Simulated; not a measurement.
# A decomposition energy, worked out: AgRuS2

These are results of DFT PBE, scalar-relativistic, plane waves, PAW, not measurements. Settings: cutoff 420 eV, Γ-centred meshes spaced at most about 0.3 Å⁻¹, and about 0.25 Å⁻¹ or finer for metals (2π included), Gaussian smearing. No spin polarisation.

Formation energies are uncorrected and refer to the elements' standard structures at the same level.

All energies are static (0 K, no zero-point motion). In AgRuS2 P-4m2 an odd number of electrons in the primitive cell allows no gap without spin; a larger cell or a magnetic state could open one. The reference form of S is held partly by dispersion forces, which this level lacks.

A trial structure of AgRuS2 (reached from: ordered mixture on the cation sites of zinc blende; relaxed: space group P-4m2 (No. 115), a = 3.937 Å, c = 5.400 Å) has a formation energy of -0.051 eV/atom. At its composition the lowest mixture among the elements and 5 reference phases computed alike (others may be missing) consists of these:

```csv
phase,source,ΔE_f (eV/atom)
Ag (solid),element,-0.005
RuS2 (Pa-3),Materials Project,-0.564
```

The lowest database cell of Ag (-0.005) lies slightly below the reference, hence the non-zero entry.

**Question.** Write the balanced decomposition and find its energy per atom, per formula unit and per mole of formula units.

**Answer.** Balancing Ag, Ru and S gives AgRuS2 → Ag + RuS2. The left side holds 4 atoms, and the products take 1/4 (Ag) and 3/4 (RuS2) of them. The mixture therefore lies at 1/4 × (-0.005) + 3/4 × (-0.564) = -0.424 eV/atom. The reaction energy is -0.424 − (-0.051) = -0.373 eV/atom. Times 4 atoms that is -1.492 eV per AgRuS2, and times 96.485 it is -144 kJ per mole of AgRuS2. Decomposition is downhill, so the trial structure is unstable against this mixture.
